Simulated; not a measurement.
SrO:
```
SrO
1.0
    0.00000     2.53233     2.53233
    2.53233     0.00000     2.53233
    2.53233     2.53233     0.00000
Sr O
1 1
Direct
  0.50000   0.50000   0.50000
  0.00000   0.00000   0.00000
```

x, y and z are the axes in which the lattice vectors are written.

Q: Give the high-frequency dielectric tensor and the Born effective charge tensors of the independent atoms from DFPT, LDA in a plane-wave PAW code.

A: 
ε∞:
```
3.87  0.00  0.00
0.00  3.87  0.00
0.00  0.00  3.87
```
Z* of atom 1 (Sr), rows: field, columns: displacement, in e:
```
2.47  0.00  0.00
0.00  2.47  0.00
0.00  0.00  2.47
```
Z* of atom 2 (O), rows: field, columns: displacement, in e:
```
-2.47   0.00   0.00
 0.00  -2.47   0.00
 0.00   0.00  -2.47
```

Space group Fm-3m (rock salt). Symmetry was held in the LDA relaxation. Spin–orbit coupling is left out wherever it is not named.

Potentials: the earlier of the program's two PAW sets. The files were generated under PBE; for other functionals the program regenerates the frozen cores, and for LDA and PBEsol the local potential too.
